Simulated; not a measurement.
CsHgCl3 (cubic perovskite)

```yaml
crystal:
  lattice:
    - [5.39739, 0.00000, 0.00000]
    - [0.00000, 5.39739, 0.00000]
    - [0.00000, 0.00000, 5.39739]
  atoms:
    - { symbol: Cs, position: [0.00000, 0.00000, 0.00000] }
    - { symbol: Hg, position: [0.50000, 0.50000, 0.50000] }
    - { symbol: Cl, position: [0.00000, 0.50000, 0.50000] }
    - { symbol: Cl, position: [0.50000, 0.00000, 0.50000] }
    - { symbol: Cl, position: [0.50000, 0.50000, 0.00000] }
```

The slice is a {100} plane (indices of the conventional cell) through the point (0.500, 0.000, 0.500) (fractional), spanned by u = [100] and v = [010] in vectors of this cell: u (5.40 Å) and v (5.40 Å, at 90° to u). It covers one period; positions are fractions (u, v).

These are PBE (plane waves to 420 eV, PAW, scalar-relativistic) values and carry that method's errors. k mesh 9×9×9. These are valence fields of a PAW run, semicore shells included where kept as valence: close to a nucleus they are smooth pseudo fields. CsHgCl3 was relaxed with its symmetry unable to fall. Spin-orbit coupling is left out, though Hg is heavy.

Question: Predict the map of the valence electron density on the slice.

Answer: 
```
|5677765543222111222345567776|
|7777665443222222222344566777|
|7777655433222222222334556777|
|7766654433322232223334456667|
|6666554433333333333334455666|
|6655544333334444433333445556|
|5555544334444555444433445555|
|6655544444455555554444445556|
|6666554445556666655544455666|
|8776655555666777666555556677|
|8887665556677777776655566788|
|9998765556677777776655567899|
|9998766566777666777665667899|
|9998866566777505777665668899|
|9998766566777666777665667899|
|9998765556677777776655567899|
|8887665556677777776655566788|
|8776655555666777666555556677|
|6666554445556666655544455666|
|6655544444455555554444445556|
|5555544334444555444433445555|
|6655544333334444433333445556|
|6666554433333333333334455666|
|7766654433322232223334456667|
|7777655433222222222334556777|
|7777665443222222222344566777|
|5677765543222111222345567776|
|0677765543322111223345567776|
```
Scale: ten equal steps from -3.00 (start of '0') to 1.24 (end of '9'), in the order '0123456789'. Values: log₁₀ of the valence density in e/Å³. The map has 28 points along u (one character each, u = 0 at the left) and 28 along v (v = 0 in the bottom row). The scale is logarithmic, as a density can span decades between atoms and voids; values under 0.001 e/Å³ are set to 0.001.
